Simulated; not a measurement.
ZrGe$_{2}$ in space group P6/mmm (No. 191; Zr on 1a, Ge on 2d) at seven volumes, PBEsol in a plane-wave PAW code, shape and atoms relaxed at each. One row is withheld.

```json
[
 {"V (Å³/atom)": "16.857", "P (GPa)": "11.81"},
 {"V (Å³/atom)": "17.412", "P (GPa)": "7.23"},
 {"V (Å³/atom)": "17.968", "P (GPa)": "3.30"},
 {"V (Å³/atom)": "18.524", "P (GPa)": "0.01"},
 {"V (Å³/atom)": "19.079", "P (GPa)": "-2.74"},
 {"V (Å³/atom)": "19.635", "P (GPa)": "?"},
 {"V (Å³/atom)": "20.191", "P (GPa)": "-7.07"}
]
```

Task: Fit the shown pressures and predict the withheld one.

Result: P = (3/2)B₀(x^(7/2) − x^(5/2))[1 + (3/4)(B′ − 4)(x − 1)] with x = (V₀/V)^(2/3). Least squares on the six rows gives V₀ = 18.528 Å³/atom, B₀ = 100 GPa, B′ = 4.64. At V = 19.635, x = 0.9621 and P = -5.07 GPa. The run itself gave -5.06 GPa.

The cell is a constructed one: a structure type filled with these elements; neither database checked (COD, Materials Project) lists it. COD files the formula under space group No. 63, so this cell is another polymorph or a model. Whether it is the stable phase at ambient conditions was not checked. The cell was relaxed with PBEsol under the symmetry of its start; of distortions, only those at the zone centre were tested. No spin polarisation was allowed.

Potentials: the earlier of the program's two PAW sets. The files were generated under PBE; for other functionals the program regenerates the frozen cores, and for LDA and PBEsol the local potential too.
